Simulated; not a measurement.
Calculated with an electronic-structure code: BaBrF, vacancy hop by nudged elastic band

The input file (plane waves):

```yaml
crystal:
  lattice:
    - [9.015488, 0.0, 0.0]
    - [0.0, 9.015488, 0.0]
    - [0.0, 0.0, 7.440577]
  atoms:
    - { symbol: Ba, position: [0.12552633, 0.12234447, 0.1937756] }
    - { symbol: Ba, position: [0.37353255, 0.37576671, 0.81772055] }
    - { symbol: Br, position: [0.12652016, 0.12205933, 0.64489652] }
    - { symbol: Br, position: [0.37538607, 0.37850899, 0.3481845] }
    - { symbol: F, position: [0.37877818, 0.12304103, -0.00079642] }
    - { symbol: F, position: [0.12366544, 0.3763271, 5.791e-05] }
    - { symbol: Ba, position: [0.12308077, 0.62325788, 0.18959013] }
    - { symbol: Ba, position: [0.37972663, 0.87693649, 0.81008039] }
    - { symbol: Br, position: [0.12409285, 0.62370066, 0.65267084] }
    - { symbol: Br, position: [0.3744871, 0.87975765, 0.35377788] }
    - { symbol: F, position: [0.37566322, 0.62667493, -0.00320278] }
    - { symbol: F, position: [0.12311865, 0.87531702, 0.00276531] }
    - { symbol: Ba, position: [0.62912833, 0.12401115, 0.1936805] }
    - { symbol: Ba, position: [0.87763244, 0.3733844, 0.80481669] }
    - { symbol: Br, position: [0.62818823, 0.12516528, 0.65356599] }
    - { symbol: Br, position: [0.87338784, 0.37952801, 0.35557539] }
    - { symbol: F, position: [0.62244027, 0.37293696, 0.0022711] }
    - { symbol: Ba, position: [0.62696051, 0.62134347, 0.19024643] }
    - { symbol: Ba, position: [0.87217694, 0.87281091, 0.81114903] }
    - { symbol: Br, position: [0.6260587, 0.6247237, 0.64993242] }
    - { symbol: Br, position: [0.87761713, 0.87004644, 0.3544372] }
    - { symbol: F, position: [0.87342653, 0.62747069, -0.00197004] }
    - { symbol: F, position: [0.63054827, 0.87673348, 0.0003291] }
kpoints:
  mp_grid: { grid: [2, 2, 2] }
magnetization:
  spin_polarized: false
scf:
  occupations: { method: fermi_dirac, width: 0.1 }
hamiltonian:
  pseudopotentials: { kind: paw }
  xc: pbe
basis:
  ecutwfc: 420
neb:
  images: 3
  relax_end_points: true
  climbing: true
  f_tol: 0.1
  max_iterations: 40
  order_check: false
  final_atoms:
    - { symbol: Ba, position: [0.12552633, 0.12234447, 0.1937756] }
    - { symbol: Ba, position: [0.37353255, 0.37576671, 0.81772055] }
    - { symbol: Br, position: [0.12652016, 0.12205933, 0.64489652] }
    - { symbol: Br, position: [0.37538607, 0.37850899, 0.3481845] }
    - { symbol: F, position: [0.37877818, 0.12304103, -0.00079642] }
    - { symbol: F, position: [0.12366544, 0.3763271, 5.791e-05] }
    - { symbol: Ba, position: [0.12308077, 0.62325788, 0.18959013] }
    - { symbol: Ba, position: [0.37972663, 0.87693649, 0.81008039] }
    - { symbol: Br, position: [0.12409285, 0.62370066, 0.65267084] }
    - { symbol: Br, position: [0.3744871, 0.87975765, 0.35377788] }
    - { symbol: F, position: [0.37566322, 0.62667493, -0.00320278] }
    - { symbol: F, position: [0.12311865, 0.87531702, 0.00276531] }
    - { symbol: Ba, position: [0.62912833, 0.12401115, 0.1936805] }
    - { symbol: Ba, position: [0.87763244, 0.3733844, 0.80481669] }
    - { symbol: Br, position: [0.62818823, 0.12516528, 0.65356599] }
    - { symbol: Br, position: [0.87338784, 0.37952801, 0.35557539] }
    - { symbol: F, position: [0.62244027, 0.37293696, 0.0022711] }
    - { symbol: Ba, position: [0.62696051, 0.62134347, 0.19024643] }
    - { symbol: Ba, position: [0.87217694, 0.87281091, 0.81114903] }
    - { symbol: Br, position: [0.6260587, 0.6247237, 0.64993242] }
    - { symbol: Br, position: [0.87761713, 0.87004644, 0.3544372] }
    - { symbol: F, position: [0.87342653, 0.62747069, -0.00197004] }
    - { symbol: F, position: [0.87116149, 1.12465206, 0.00046065] }
```

Run with:

```bash
dft run input.yaml --threads 4 --pin off --max-ram 8192MiB --backend cpu --events-out ev --progress --plain --runs-dir out
```

Origin of the cell: a database entry, scaled a little.

The cell is 2×2×1 cells of BaBrF with one F taken out; atom 23 (F) hops into the empty site, 3.12 Å away before the end points are relaxed. All atoms were shaken by about 0.02 Å first.

Output (shortened):

```
SCF iter   1: F=—  HF=-75569.333754 eV  Δρ=2.62e-3  dr2=2.01e-1
SCF iter   2: F=—  HF=-75569.304063 eV  Δρ=1.90e-3  dr2=9.57e-2
SCF iter   3: F=—  HF=-75569.285530 eV  Δρ=2.54e-3  dr2=2.84e-2
[… 5 lines left out …]
SCF iter   9: F=—  HF=-75569.278512 eV  Δρ=9.91e-6  dr2=2.63e-6  defer=25
SCF iter  10: F=—  HF=-75569.278512 eV  Δρ=3.65e-6  dr2=3.73e-7  defer=25
SCF iter  11: F=-75569.278511 eV  HF=-75569.278512 eV  Δρ=1.91e-6  dr2=5.12e-8
NEB iter   1: max|band force component| = 1.894e0 eV/Å  barrier→ = 1.8736 eV  barrier← = 1.8736 eV  Δτ_max = 0.1998 Å  (68 SCF iters)
NEB iter   2: max|band force component| = 6.291e-1 eV/Å  barrier→ = 1.4081 eV  barrier← = 1.4081 eV  Δτ_max = 0.1057 Å  (39 SCF iters)
NEB iter   3: max|band force component| = 8.732e-2 eV/Å  barrier→ = 1.3046 eV  barrier← = 1.3046 eV  CI = image 2  Δτ_max = 0.0392 Å  (39 SCF iters)
NEB iter   4: max|band force component| = 1.309e-1 eV/Å  barrier→ = 1.2938 eV  barrier← = 1.2938 eV  CI = image 2  Δτ_max = 0.0262 Å  (11 SCF iters)
NEB iter   5: max|band force component| = 4.307e-2 eV/Å  barrier→ = 1.2921 eV  barrier← = 1.2922 eV  CI = image 2  Δτ_max = 0.0000 Å  (29 SCF iters)
--- NEB band (5 images, 5 band iterations, 186 SCF iterations, 72 more in tests of the images' electronic states and relaxations of end points) ---
  forward barrier  = 1.292148 eV
  backward barrier = 1.292158 eV
  lagrangian_above_aufbau_ev (what the smearing adds, to first order; not taken off the barriers): saddle image -0.081601 eV, end points -0.042741 and -0.042737 eV
  climbing image's point = of an order that was not read
  energies are F+E_penalty+E_count in eV, relative to image 0
  image     s (Å)  Δ vs image 0  max|band force component| (eV/Å)
      0    0.0000      0.000000                                 —
      1    0.8141      0.592134                          4.292e-2
  *   2    1.6283      1.292148                          2.513e-2
      3    2.4423      0.592461                          4.307e-2
      4    3.2561     -0.000010                                 —
```

The converged band:

| image | path over all atoms (Å) | ΔF (eV) | F x | y | z (Å) |
| --- | --- | --- | --- | --- | --- |
| 0 | 0.00 | 0.000 | 5.64 | 7.89 | 0.01 |
| 1 | 0.81 | 0.592 | 6.19 | 8.44 | 0.01 |
| 2 | 1.63 | 1.292 | 6.77 | 9.01 | 0.01 |
| 3 | 2.44 | 0.592 | 7.34 | 9.59 | 0.01 |
| 4 | 3.26 | 0.000 | 7.89 | 10.14 | 0.01 |

Highest image (2), forces in eV/Å:

```xyz
23
Lattice="9.015 0.000 0.000 0.000 9.015 0.000 0.000 0.000 7.441" Properties=species:S:1:pos:R:3:forces:R:3 pbc="T T T" image=2
Ba    1.170    1.111    1.487   -0.005   -0.001    0.006
Ba    3.393    3.371    6.042    0.000    0.000   -0.004
Br    1.107    1.154    4.862   -0.004    0.002    0.003
Br    3.310    3.454    2.645    0.000    0.000    0.001
F     3.369    1.112    0.033    0.007    0.000   -0.005
F     1.105    3.352    0.008   -0.003   -0.003    0.000
Ba    1.124    5.641    1.414    0.000    0.000    0.004
Ba    3.347    7.901    5.969    0.005    0.001   -0.006
Br    1.207    5.558    4.811    0.000    0.000   -0.001
Br    3.409    7.858    2.593    0.004   -0.003   -0.003
F     3.412    5.660    0.008    0.003    0.003    0.000
F     1.148    7.901   -0.017   -0.007    0.000    0.005
Ba    5.521    1.243    1.646   -0.025    0.025    0.009
Ba    7.879    3.418    5.969   -0.001   -0.005   -0.006
Br    5.611    1.153    4.845   -0.003    0.002   -0.001
Br    7.922    3.355    2.593    0.002   -0.004   -0.003
F     5.653    3.395    0.033    0.000   -0.007   -0.005
Ba    5.654    5.595    1.487    0.001    0.005    0.006
Ba    8.011    7.769    5.810    0.025   -0.025   -0.009
Br    5.610    5.657    4.862   -0.002    0.004    0.003
Br    7.921    7.859    2.611    0.003   -0.002    0.001
F     7.879    5.617   -0.018    0.000    0.007    0.005
F     6.766    9.014    0.008    0.000    0.000    0.000
```

Barrier of this path: 1.29 eV forwards, 1.29 eV backwards, after 5 band iterations.

Caveats: no moments, though an odd count or open d shells may carry them; the k mesh is coarse if the cell is a metal; a small cell with a neutral vacancy and no spin, whose shape can make like sites unlike; the cell is held at a rescaled volume, and strain moves barriers; the hop was drawn among near neighbours and need not be the easiest path; few images and a loose tolerance, and neither the top nor the ends were tested for their order.

It ran for 5.2 min on 4 threads of Arm Neoverse V2, on a shared host, peak memory 3 GiB, from the program's own first density.
